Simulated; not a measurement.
## What DFT gives for Y

```
Y
1.0
    -0.01689    2.45107    2.42778
     2.40165   -0.00173    2.41262
     2.40900    2.44326   -0.00908
Y
1
Direct
  0.06370 0.02055 0.88253
```

Method: r2SCAN, no spin polarisation; PAW, plane waves to 500 eV, 6×6×6 (shifted by 0.5, 0.5, 0.5 steps) mesh, fermi-dirac occupations (width 0.1 eV), atoms fixed.

Contacts: Y–Y at 3.40 Å: least valence density 0.11 e/Å³ and ELF 0.16 there. These are pseudo-fields; inside the PAW spheres they differ from the all-electron ones.
Stress: The pressure is 7.0 GPa (compression positive), so with the atoms held at these fractions the cell would first expand.
At the Fermi level: It is a metal, with about 1.6 states/eV a cell as the mean within 0.25 eV of the Fermi level, mostly Y d (90 %).

Origin: a cell with some sites substituted, so it need not be a known compound. Caveats: many states at the Fermi level without spin polarisation, so a magnetic state may lie lower; the k mesh is coarse if the cell is a metal.

Run time: the run behind this needed 15 s of wall time on 2 threads (processor not recorded). The program was a development build.
